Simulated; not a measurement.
Task: NbO in space group Pm-3m (No. 221; Nb on 3c, O on 3d) is relaxed with the unnamed program at the PBEsol level (PAW). What lattice parameters of the conventional cell result?

Result: a = 4.191 Å.

Task: Is it a metal or does it have a gap at this level?

Result: No gap at this level.

The workflow started from an entry of the Crystallography Open Database (COD), which files this formula under 3 space groups. Whether it is the stable phase at ambient conditions was not checked. The cell was relaxed with PBEsol under the symmetry of its start; of distortions, only those at the zone centre were tested. No spin polarisation was allowed. With an odd number of electrons in the cell and no spin polarisation, the count alone makes it a metal. Spin–orbit coupling is left out wherever it is not named.

Potentials: the later of the program's two PAW sets.
